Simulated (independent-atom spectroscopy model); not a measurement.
Calculated: angle-resolved photoelectron peak ratio of a uniform film on a substrate, with effective attenuation lengths from TPP-2M inelastic mean free paths (nominal band gaps) corrected for elastic scattering by the single-scattering albedo, Dirac-Hartree-Slater cross sections, magic-angle geometry in the dipole approximation. Angles are from the surface normal. Film GaP (3.8 g/cm³) on Al₂O₃ (3.95 g/cm³), photon energy 9251.7 eV, peaks P 1s (film) and Al 1s (substrate).

Attenuation lengths: 10.9 nm for the film peak in the film, 11.7 nm for the substrate peak in the film and 12.7 nm in the substrate.

Problem. The model is R = R∞·[1 − exp(−d/(L_f cos θ))]/exp(−d/(L_s cos θ)), with L_f and L_s the lengths of the film and substrate peaks in the film, and R∞ = 0.7366 the ratio of the two bulk signals. How thick is the film?

```
emission angle (°)  film/substrate ratio
                 0                0.0429
                10                0.0436
                20                0.0457
                30                0.0497
                40                0.0565
                45                0.0613
                50                0.0677
                55                0.0762
```

Solution. d = 0.62 nm. At normal emission 1 − exp(−d/L_f) = 0.0553 and exp(−d/L_s) = 0.948, which gives R ≈ 0.0429.
